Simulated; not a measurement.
A run. Input:

Input:
```yaml
crystal:
  lattice:
    - [0.0, 2.2740762024, 2.2740762024]
    - [2.2740762024, 0.0, 2.2740762024]
    - [2.2740762024, 2.2740762024, 0.0]
  atoms:
    - { symbol: B, position: [0.0, 0.0, 0.0] }
    - { symbol: P, position: [0.75, 0.75, 0.75] }
kpoints:
  mp_grid: { grid: [10, 10, 10] }
  band_path:
    path:
      - [[0.0, 0.0, 0.0], [0.5, 0.0, 0.5], [0.625, 0.25, 0.625]]  # Γ-X-U
      - [[0.375, 0.375, 0.75], [0.0, 0.0, 0.0], [0.5, 0.5, 0.5], [0.5, 0.25, 0.75], [0.5, 0.0, 0.5]]  # K-Γ-L-W-X
      - [VBM, CBM]
    npoints: 18
basis: { xc_grid: 2 }
hamiltonian:
  xc: pbe
  pseudopotentials: { paw: { folder: ./paw }, kind: paw }
scf:
  n_extra_bands: 8
  convergence: { dr2_threshold: 0.0000000001 }
  occupations: { method: fixed }
checkpoint: { write: static.run }
output:
  forces: true
  stress: true
  eigenvalues: true
  cutoff_correction: 700 eV
  dos:
    e_range: [-15.0, 12.0]
    de: 0.05
    nscf_kmesh: { grid: [16, 16, 16] }
    projected: { site_lists: { cell: [B, P] } }
```

Output (shortened):

```
Pseudopotential: B, paw, valence charge 3
Pseudopotential: P, paw, valence charge 5
Functional definition: PBE
Crystal: 2 atoms, lattice volume = 23.520 Å³
Basis set: ecut = 420 eV, 459 PW (Γ), exchange–correlation on 48×48×48 points (8 copies of the dense FFT grid, shifted against one another)
Bands: 12, of which v1, the nominal top of the filled ones, is band 4 counted from 1 (3 counted from 0)
Symmetry: 24 space group operations
Space group: F-43m (ITA 216), of the structure as read, at distance tolerance 2.9e-5 Å
k-points: 47 of 1000 (time reversal used)
SCF iter   1: F=—  HF=-913.143383 eV  |F-HF|=—  |Δ(HF+E_count)|=         —  Δρ=9.03e-2  dr2=2.16e0  ethr=3.10e-3  ⟨swp⟩=4.6  Hψ=3254  notcnv=0  defer=274
preconditioner: auto → none
SCF iter   2: F=—  HF=-912.489063 eV  |F-HF|=—  |Δ(HF+E_count)|=   6.54e-1  Δρ=3.02e-2  dr2=1.62e-1  ethr=3.10e-3  ⟨swp⟩=2.6  Hψ=1209  notcnv=0  defer=251
SCF iter   3: F=—  HF=-912.451192 eV  |F-HF|=—  |Δ(HF+E_count)|=   3.79e-2  Δρ=1.21e-2  dr2=2.19e-2  ethr=2.02e-3  ⟨swp⟩=3.0  Hψ=687  notcnv=0  defer=273
SCF iter   4: F=—  HF=-912.447952 eV  |F-HF|=—  |Δ(HF+E_count)|=   3.24e-3  Δρ=1.42e-3  dr2=2.26e-4  ethr=2.74e-4  ⟨swp⟩=2.2  Hψ=553  notcnv=0  defer=276
SCF iter   5: F=—  HF=-912.448049 eV  |F-HF|=—  |Δ(HF+E_count)|=   9.69e-5  Δρ=1.61e-4  dr2=3.51e-6  ethr=2.82e-6  ⟨swp⟩=2.4  Hψ=711  notcnv=0  defer=276
SCF iter   6: F=—  HF=-912.448051 eV  |F-HF|=—  |Δ(HF+E_count)|=   1.73e-6  Δρ=2.46e-5  dr2=1.74e-7  ethr=4.38e-8  ⟨swp⟩=2.4  Hψ=609  notcnv=0  defer=257
SCF iter   7: F=—  HF=-912.448050 eV  |F-HF|=—  |Δ(HF+E_count)|=   9.59e-7  Δρ=2.61e-6  dr2=2.11e-9  ethr=2.18e-9  ⟨swp⟩=2.0  Hψ=728  notcnv=0  defer=246
SCF iter   8: F=-912.448050 eV  HF=-912.448050 eV  |F-HF|=1.36e-12  |Δ(HF+E_count)|=  1.64e-10  Δρ=1.39e-7  dr2=5.90e-12  ethr=1.25e-12  ⟨swp⟩=11.7  Hψ=3928  notcnv=0
SCF 1 converged in 8 iterations: F = -912.448050 eV  dr2 = 5.90e-12
NSCF: frozen V_eff on 16 k-points
NSCF: frozen V_eff on 16 k-points
NSCF: frozen V_eff on 16 k-points
NSCF: frozen V_eff on 13 k-points
NSCF: frozen V_eff on 2 k-points
NSCF: frozen V_eff on 13 k-points
NSCF: frozen V_eff on 11 k-points
NSCF: frozen V_eff on 7 k-points
NSCF: frozen V_eff on 13 k-points
NSCF: frozen V_eff on 6 k-points
NSCF: frozen V_eff on 5 k-points
NSCF: frozen V_eff on 8 k-points
NSCF: frozen V_eff on 4 k-points
NSCF: frozen V_eff on 4 k-points
NSCF: frozen V_eff on 12 k-points
NSCF: frozen V_eff on 4 k-points
NSCF: frozen V_eff on 6 k-points
NSCF: frozen V_eff on 4 k-points
NSCF: frozen V_eff on 4 k-points
NSCF: frozen V_eff on 2 k-points
NSCF: frozen V_eff on 129 k-points
NSCF: frozen V_eff on 145 k-points
SCF converged after 8 iterations
Free energy (F): -912.448050 eV
Harris-Foulkes:  -912.448050 eV  (|F-HF|=1.36e-12)
Internal energy: -912.448050 eV  (E = F + TS)
E sigma→0 (E₀):  -912.448050 eV
Estimated correction to a cutoff of 700 eV: -0.001193 eV
Fermi energy:    9.152570 eV
--- Per-component energies (eV) ---
  E_band       = 21.498940
  E_kinetic    = 120.321729
  E_local      = -62.053412  (includes V_loc(G=0)·N_el)
  E_nonlocal   = 39.860432
  E_hartree    = 17.239313
  E_xc         = -106.711521
  E_vxc        = -100.940415  (∫ρ·V_xc dr)
  E_paw        = -636.250355  (= ΣΔE_a)
  E_vpaw       = -10.168011  (= ΣTr[D̂ρ^β])
  E_aug_tail   = 0.000006  (compensation charges beyond the density's cutoff)
  E_ewald      = -284.854243
  E_smearing   =  0.000000  (= −TS)
  E_closure    =  0.000000  (closes the sum)
  Σ components = -912.448050   (vs F -912.448050, Δ=0.00e0)
  [band-id]    e_kinetic+e_local+e_nonlocal+2·e_hartree+e_vxc+e_vpaw+e_augmentation_tail = 21.498956   (vs E_band 21.498940, Δ=1.67e-5)
--- Forces (eV/Å), atoms counted from 1 ---
  atom   1  B      0.00000000     0.00000000     0.00000000
  atom   2  P      0.00000000     0.00000000     0.00000000
  max |Σ_I F_I| component: 2.78e-16 eV/Å
--- Stress (GPa, compression-positive) ---
        0.016298       0.000000       0.000000
        0.000000       0.016298       0.000000
        0.000000       0.000000       0.016298
  P = ⅓ Tr σ = 0.0163 GPa (0.163 kbar)
--- Band table (eV; the first three rows and the last of 47) ---
  k-point 0: bands = ["-6.2440", "9.1526", "9.1526", "9.1526", "12.5469", "12.5469", "12.5469", "16.4205", "20.6176", "21.1588", "21.1588", "24.7867"]
  k-point 1: bands = ["-6.0649", "7.8574", "8.8602", "8.8602", "12.9511", "12.9511", "12.9731", "16.9489", "20.5012", "20.5012", "21.1835", "24.3864"]
  k-point 2: bands = ["-5.5345", "5.5269", "8.3046", "8.3046", "13.1555", "13.6655", "13.6655", "18.1410", "19.9172", "19.9172", "22.0402", "24.5590"]
  k-point 46: bands = ["-1.1857", "1.0579", "3.6634", "3.8337", "13.7543", "14.5440", "17.3408", "17.7838", "21.8984", "25.1838", "25.4402", "29.6153"]
```

Cost: about 5 core-seconds (a rough figure) on shared cores.

The cell was relaxed with PBE under the symmetry of its start.

Potentials: the earlier of the program's two PAW sets.

The program is a plane-wave DFT code.
